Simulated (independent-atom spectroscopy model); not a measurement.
Calculated: specular X-ray reflectivity by Parratt recursion with Névot-Croce roughness and Henke factors; no beam divergence or background; θ is the grazing angle of incidence, not 2θ. Photon energy 6930.3 eV (λ = 1.7890 Å).

**Question.** A film of SiC lies on GaN (density 6.15 g/cm³, roughness 0.62 nm). What thickness, density and surface roughness give this curve?

(θ (°), log₁₀ R): (0.100, -0.01), (0.150, -0.01), (0.200, -0.02), (0.250, -0.03), (0.300, -0.11), (0.350, -0.18), (0.400, -0.51), (0.450, -1.94), (0.500, -1.46), (0.550, -1.63), (0.600, -2.47), (0.650, -3.01), (0.700, -2.30), (0.750, -2.39), (0.800, -3.07), (0.850, -4.03), (0.900, -2.99), (0.950, -2.94), (1.000, -3.40), (1.050, -5.27), (1.100, -3.67), (1.150, -3.43), (1.200, -3.69), (1.250, -4.72), (1.300, -4.47), (1.350, -3.95), (1.400, -4.02), (1.450, -4.62), (1.500, -5.49), (1.550, -4.53), (1.600, -4.41), (1.650, -4.75), (1.700, -5.79), (1.750, -5.22), (1.800, -4.87), (1.850, -5.00), (1.900, -5.63), (1.950, -6.01), (2.000, -5.41), (2.050, -5.36)

**Answer.** The curve was made with thickness 22.8 nm, density 2.79 g/cm³ and roughness 0.78 nm. In a fit the fringe spacing fixes the thickness, the fringe contrast the density (the film is lighter than the substrate, whose critical angle can dominate), and the decay at high angle the roughness. Three successive clear minima on this grid, from 1.5° to 1.95°, give λ/(2Δsin θ) ≈ 23 nm without a refraction correction.
